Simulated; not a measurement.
Relaxed-ion elastic tensor of InSb (NiAs type, P6_3/mmc) in GPa (Voigt order), plane-wave PAW PBEsol; density 7.09 g/cm³, 27.71 Å³ per atom.

```csv
,1,2,3,4,5,6
1,64.5,45.3,47.8,0.0,0.0,0.0
2,45.3,64.5,47.8,0.0,0.0,0.0
3,47.8,47.8,84.8,0.0,0.0,0.0
4,0.0,0.0,0.0,23.9,0.0,0.0
5,0.0,0.0,0.0,0.0,23.9,0.0
6,0.0,0.0,0.0,0.0,0.0,9.6
```

Is the crystal mechanically stable?

Yes: the smallest eigenvalue of C is 9.6 GPa.

Work out the Voigt, Reuss and Hill averages.

K_V = 55.0, K_R = 53.7, K_H = 54.4; G_V = 16.3, G_R = 13.8, G_H = 15.1 GPa.

Give Young's modulus, Poisson's ratio, Pugh's ratio and the universal anisotropy index.

E = 9KG/(3K + G) = 41.4 GPa; ν = 0.37; K/G = 3.60 (ductile by the Pugh limit of 1.75); A_U = 5G_V/G_R + K_V/K_R − 6 = 0.92.

Estimate the sound speeds and the Debye temperature.

v_l = √((K + 4G/3)/ρ) = 3240 m/s, v_t = √(G/ρ) = 1460 m/s, mean 1650 m/s; Θ = (h/k)(3n/4πV)^(1/3) v_m = 162 K.

How much does each axis shrink under pressure?

Linear compressibilities β_i = Σ_j S_ij (j = 1 to 3): x 7.8, y 7.8, z 3.0 per TPa.

The start of the workflow was typed in or built on a structure type; neither database checked (COD, Materials Project) lists it. It is not the phase usual at ambient conditions (space group No. 216). The cell was relaxed with PBEsol under the symmetry of its start; of distortions, only those at the zone centre were tested. As this level gives no gap, shear constants depend on the k-mesh and smearing (Fermi–Dirac, 0.1 eV here). Spin–orbit coupling is left out wherever it is not named.

Potentials: the earlier of the program's two PAW sets. The files were generated under PBE; for other functionals the program regenerates the frozen cores, and for LDA and PBEsol the local potential too.
